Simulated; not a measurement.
GaPt₃N:
```cif
data_GaNPt3
_chemical_formula_sum 'Ga1 Pt3 N1'
_space_group_name_H-M_alt 'P 1'
_space_group_IT_number 1
_cell_length_a 4.20300
_cell_length_b 4.20300
_cell_length_c 4.20300
_cell_angle_alpha 90.000
_cell_angle_beta 90.000
_cell_angle_gamma 90.000
loop_
_space_group_symop_operation_xyz
  'x, y, z'
loop_
_atom_site_label
_atom_site_type_symbol
_atom_site_fract_x
_atom_site_fract_y
_atom_site_fract_z
_atom_site_occupancy
Ga1 Ga 0.00000 0.00000 0.00000 1
Pt1 Pt 0.00000 0.50000 0.50000 1
Pt2 Pt 0.50000 0.00000 0.50000 1
Pt3 Pt 0.50000 0.50000 0.00000 1
N1 N 0.50000 0.50000 0.50000 1
```

Relaxed with the unnamed program at the PBE level (PAW). Indices refer to the conventional cell of Pm-3m, a = 4.2030 Å, b = 4.2030 Å, c = 4.2030 Å, α = 90.00°, β = 90.00°, γ = 90.00°.

### Question
Simulate the powder diffraction pattern (Cu Kα, λ = 1.54184 Å; lines above 1 %) up to 2θ = 90°.

### Answer
Simulated powder pattern, Cu Kα, λ = 1.54184 Å (kinematic, ideal powder, no thermal factors, no anomalous dispersion; the 30 strongest lines at most, above 1 %, up to 2θ = 90°):

```csv
2θ (°),d (Å),I/Imax (%),hkl
21.14,4.203,13,(100)
30.07,2.972,7.1,(110)
37.05,2.427,100,(111)
43.04,2.101,54,(200)
48.43,1.880,6.2,(210)
53.40,1.716,3.2,(211)
62.50,1.486,36,(220)
66.77,1.401,3.0,(221)+(300)
70.91,1.329,1.5,(310)
74.94,1.267,40,(311)
78.90,1.213,12,(222)
82.80,1.166,1.4,(320)
86.68,1.123,2.0,(321)
```

The start of the workflow was typed in or built on a structure type; neither database checked (COD, Materials Project) lists it. Whether it is the stable phase at ambient conditions was not checked. The cell was relaxed with PBE under the symmetry of its start; its stability against distortions is not shown here. The run is not spin-polarised. The volume moved by 24 % from the start of the relaxation. Its formation energy is positive at this level, so the cell may be metastable or incomplete. Scalar-relativistic: spin–orbit coupling is off unless named, which matters more the heavier the elements.

Potentials: the earlier of the program's two PAW sets.
